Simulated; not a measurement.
Mo$_{2}$N:
```
Mo2N
1.0
    1.42965     0.82541     4.89638
   -1.42965     0.82541     4.89638
    0.00000    -1.65082     4.89638
Mo N
2 1
Direct
  0.24327   0.24327   0.24327
  0.75673   0.75673   0.75673
  0.00000   0.00000   0.00000
```

Relaxed with LDA. Special points in fractions of this cell's reciprocal vectors: Γ (0.000, 0.000, 0.000); T (0.500, 0.500, 0.500); H2 (0.814, 0.186, 0.500); H0 (0.500, -0.186, 0.186); L (0.500, 0.000, 0.000); S0 (0.343, -0.343, 0.000); S2 (0.657, 0.000, 0.343); F (0.500, 0.000, 0.500).

**Question.** List the band energies nearest the Fermi level at these points for the unnamed program at the LDA level (PAW).

**Answer.** In eV from the Fermi level; about four levels below and three above (degenerate sets whole), none deeper than 8.9 eV; points with the same levels are listed once.

| k | below | above |
|---|---|---|
| Γ | -1.79 -1.59 -1.59 -0.33 | 0.46 0.46 1.06 1.06 |
| T | -1.55 -1.55 -0.40 -0.40 | 0.44 1.10 1.10 |
| H2 | -3.19 -2.79 -2.16 -0.45 | 0.46 2.23 2.24 |
| L | -3.07 -1.29 -1.02 -0.45 | 2.94 3.01 3.08 |
| S0 | -3.30 -2.60 -2.27 -0.53 | 0.49 2.17 2.22 |
| F | -5.91 -5.11 -2.74 -0.78 | 0.29 1.60 2.23 |

Space group R-3m. The first step of the workflow began from a Materials Project structure, measured or hypothetical; the Crystallography Open Database copy checked does not list it. COD files the formula under space group No. 141, so this cell is another polymorph or a model. Its standing as an ambient phase is unchecked. The cell was relaxed with LDA under the symmetry of its start; of distortions, only those at the zone centre were tested. The run is not spin-polarised. With an odd number of electrons in the cell and no spin polarisation, the count alone makes it a metal. Spin–orbit coupling is left out wherever it is not named.

Potentials: the earlier of the program's two PAW sets. The files were generated under PBE; for other functionals the program regenerates the frozen cores, and for LDA and PBEsol the local potential too.
